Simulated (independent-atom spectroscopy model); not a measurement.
## X-ray reflectivity of MgO / Si

Simulated: specular X-ray reflectivity by Parratt recursion with Névot-Croce roughness and Henke factors; no beam divergence or background; θ is the grazing angle of incidence, not 2θ. Photon energy 8047.8 eV; layers from the top.

| layer | density (g/cm³) | thickness (nm) | roughness of its top (nm) |
| --- | --- | --- | --- |
| MgO | 3.2 | 20.4 | 0.15 |
| Si | 2.33 | substrate | 0.34 |

```tsv
θ (°)	log₁₀ R
0.1	0.00
0.15	-0.01
0.2	-0.01
0.25	-0.13
0.3	-0.81
0.35	-1.67
0.4	-1.53
0.45	-1.89
0.5	-2.50
0.55	-2.38
0.6	-2.37
0.65	-2.71
0.7	-3.13
0.75	-2.96
0.8	-2.92
0.85	-3.20
0.9	-3.59
0.95	-3.44
1	-3.35
1.05	-3.55
1.1	-3.93
1.15	-3.85
1.2	-3.70
1.25	-3.83
1.3	-4.17
1.35	-4.22
1.4	-4.03
1.45	-4.07
1.5	-4.36
1.55	-4.52
1.6	-4.33
1.65	-4.30
1.7	-4.52
1.75	-4.76
1.8	-4.62
1.85	-4.52
1.9	-4.66
1.95	-4.93
2	-4.89
2.05	-4.74
```

The reflectivity stays below one half from 0.3° on. Away from its ends the grid shows 9 minima deeper than 0.02 in log₁₀ R, and log₁₀ R is -4.7 at 2.05°.
